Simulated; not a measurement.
Consider the following.

KZnF₃:
```cif
data_F3KZn
_chemical_formula_sum 'K1 Zn1 F3'
_space_group_name_H-M_alt 'Pm-3m'
_space_group_IT_number 221
_space_group_name_Hall '-P 4 2 3'
_cell_length_a 4.04634
_cell_length_b 4.04634
_cell_length_c 4.04634
_cell_angle_alpha 90.000
_cell_angle_beta 90.000
_cell_angle_gamma 90.000
loop_
_atom_site_label
_atom_site_type_symbol
_atom_site_symmetry_multiplicity
_atom_site_Wyckoff_symbol
_atom_site_fract_x
_atom_site_fract_y
_atom_site_fract_z
_atom_site_occupancy
K1 K 1 a 0.00000 0.00000 0.00000 1
Zn1 Zn 1 b 0.50000 0.50000 0.50000 1
F1 F 3 c 0.00000 0.50000 0.50000 1
```

This is the r²SCAN-relaxed structure.

Question: All from plane-wave PAW r²SCAN, unless another level is named. Give the static dielectric constant ε0 (ions relaxed, cell fixed).

Answer: 8.34.

Question: And the electronic dielectric constant ε∞ (DFPT)?

Answer: 2.27.

The r²SCAN relaxation kept the symmetry of its start; phonons on a q-mesh show no instability.

Potentials: the later of the program's two PAW sets.
